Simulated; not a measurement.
Formation energies at 0 K from the unnamed program at the PBE level (PAW), against the elements in the same set-up, with no fitted corrections:

```csv
phase,ΔH_f (eV/atom)
"LaIn3, Cu3Au type",-0.489
"LaIn2, Imma (La on 4e, In on 8h)",-0.520
"La3In, Cu3Au type",-0.301
"LaIn, CsCl type",-0.517
```

Question: Is La2In, P6_3/mmc (La on 2a, La on 2d, In on 2c) stable against these phases and the elements? Estimate its formation energy too.

Answer: Its ΔH_f is -0.364 eV/atom. The lowest competing mixture is 0.67 La3In + 0.33 LaIn (fractions of atoms) at -0.373 eV/atom, so it lies 8 meV/atom above it and would decompose. The full set behind this holds at least three quarters of the ordered compounds of these elements in the selection from the Crystallography Open Database that was checked; others could change the result.

Standing as an ambient phase not checked: La2In, P6_3/mmc (La on 2a, La on 2d, In on 2c); LaIn3, Cu3Au type; LaIn2, Imma (La on 4e, In on 8h); La3In, Cu3Au type; LaIn, CsCl type. Began spin-polarised and lost the moments: La2In, P6_3/mmc (La on 2a, La on 2d, In on 2c). All cells were relaxed under the symmetry of their starts (and spin orders); stability against distortions was not tested throughout. Spin–orbit coupling is left out wherever it is not named.

Potentials: the later of the program's two PAW sets.

Formation energies count from the lowest solids of the elements computed at the same level, not from gases.
